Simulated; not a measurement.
```yaml
crystal:
  lattice:
    - [3.8439623288, 0.0, 0.0]
    - [-1.9219811644, 3.3289690279, 0.0]
    - [0.0, 0.0, 6.3157993163]
  atoms:
    - { symbol: Mg, position: [0.0, 0.0, 0.0] }
    - { symbol: Br, position: [0.3333333333, 0.6666666667, 0.25] }
    - { symbol: Br, position: [0.6666666667, 0.3333333333, 0.75] }
basis:
  ecutwfc: 420
  ecutrho_ratio: 4
kpoints:
  mp_grid: { grid: [8, 8, 4] }
hamiltonian:
  xc: pbe
scf:
  occupations: { method: gaussian, width: 0.05 }
output:
  forces: true
  stress: true
  eigenvalues: true
relax:
  f_tol: 0.01
  max_steps: 60
  cell: { stress_tol: 0.04 }
```

**Question.** What does this input ask for?

**Answer.** It asks for a full relaxation of cell and atoms of MgBr2 with PBE (scalar-relativistic), a cutoff of 420 eV (density cutoff 4 times that), a Γ-centred 8×8×4 mesh and Gaussian smearing of 0.05 eV, without spin polarisation. Stop at forces under 0.01 eV/Å and stress under 0.04 GPa, or after 60 steps. Forces, stress and eigenvalues are wanted.

**Question.** How large is the problem?

**Answer.** 24 valence electrons, 1885 plane waves at Γ (in the final cell), 12 symmetry operations and 35 irreducible k-points; it took 70 SCF iterations in all.

Launched as:
```sh
dft run input.yaml --threads 8 --pin off --max-ram 12288MiB --backend cpu --events-out ev --progress --plain --runs-dir out
```

It took roughly 80 core-seconds on a shared host.

The chain of runs began from a cell as deposited in COD, expanded in volume. Of that entry: the entry's cell lengths or inner coordinates differ somewhat from later room-temperature determinations. 
